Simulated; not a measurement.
Bi2Te3: gradients before and after relaxing the atoms

Start: a Materials Project structure (computed, not necessarily an observed phase).

```
CELL_PARAMETERS angstrom
2.20907 1.27540 10.75243
-2.20907 1.27540 10.75243
0.00000 -2.55081 10.75243
ATOMIC_POSITIONS crystal
Bi 0.60317 0.60317 0.60317
Bi 0.39683 0.39683 0.39683
Te 0.78319 0.78319 0.78319
Te 0.00000 0.00000 0.00000
Te 0.21681 0.21681 0.21681
```

Atoms are numbered from 1 in the order listed; like atoms form one site, named after its first atom.

Level of theory: DFT, PBE, plane waves and PAW, scalar-relativistic, 420 eV cutoff, Γ-centred 9×9×9 k-points, Fermi–Dirac smearing 0.01 eV.

The largest force at the start is 0.13 eV/Å. Relaxing the ions at fixed cell moves them by 0.040 Å at most (atom 5, Te) and 0.028 Å rms. End positions:

```
CELL_PARAMETERS angstrom
2.20907 1.27540 10.75243
-2.20907 1.27540 10.75243
0.00000 -2.55081 10.75243
ATOMIC_POSITIONS crystal
Bi 0.60262 0.60262 0.60262
Bi 0.39738 0.39738 0.39738
Te 0.78444 0.78444 0.78444
Te 0.00000 0.00000 0.00000
Te 0.21556 0.21556 0.21556
```

```
site  atom  moved (Å)   first shell before    first shell after  V_zz before (10²¹ V/m²)  η before
  Bi     1      0.018  6 Te at 3.07–3.27 Å  6 Te at 3.08–3.28 Å                     1.56      0.00
 Te3     3      0.040       3 Bi at 3.07 Å       3 Bi at 3.08 Å                    -4.70      0.00
 Te4     4      0.000       6 Bi at 3.27 Å       6 Bi at 3.28 Å                    10.07      0.00
```

**Question.** How do the gradients change?

**Answer.** 

```csv
site,atom,V_zz after,η after,change of V_zz
Bi,1,2.03,0.00,+0.47
Te3,3,-3.22,0.00,+1.48
Te4,4,10.85,0.00,+0.78
```

The largest change of V_zz is on Te3, from -4.70 to -3.22. In per cent, |V_zz| changes by +30 on Bi, -32 to +8 on Te (all sites that start above 0.5).

Spin–orbit coupling is left out, which by the program's warning shifts gradients at and beside heavy atoms such as Bi by some per cent, and by up to a factor of two.

Of two timed runs behind this (inputs of 5 atoms), the shorter took 1.7 min of wall time and the longer 3.5 min, on one thread of Arm Neoverse N1. Launch command: `dft run input.yaml --threads 1 --pin off --max-ram 3072MiB --backend cpu --events-out ev --progress --plain --runs-dir out`. The hosts were shared with other jobs. The program was a development build.
